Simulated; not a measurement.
Values for one crystal, relaxed and computed with plane-wave PAW PBEsol; other levels are named.

- Volume per atom = 22.58 Å³
- Electronic character = metallic (no gap)
- Elastic constants (relaxed ions, GPa) = C11 = 24.2, C12 = 41.5, C44 = -15.8
- Highest zone-centre frequency = 21.6 meV
- Zone-centre stability = no imaginary mode at Γ
- Pressure derivative B′ = 5.5
- Bulk modulus (Birch–Murnaghan fit) = 359 kbar

**Question.** Which compound is it?
A. Zn, diamond
B. Y, diamond
C. Bi, diamond
D. V, diamond

**Answer.** A, Zn, diamond

Space group Fd-3m (diamond). The start of the workflow was typed in or built on a structure type; neither database checked (COD, Materials Project) lists it. It is not the phase usual at ambient conditions (space group No. 194). The PBEsol relaxation kept the symmetry of its start. At this level the phase is mechanically unstable. As this level gives no gap, shear constants depend on the k-mesh and smearing (Fermi–Dirac, 0.1 eV here).

Potentials: the earlier of the program's two PAW sets. The files were generated under PBE; for other functionals the program regenerates the frozen cores, and for LDA and PBEsol the local potential too.
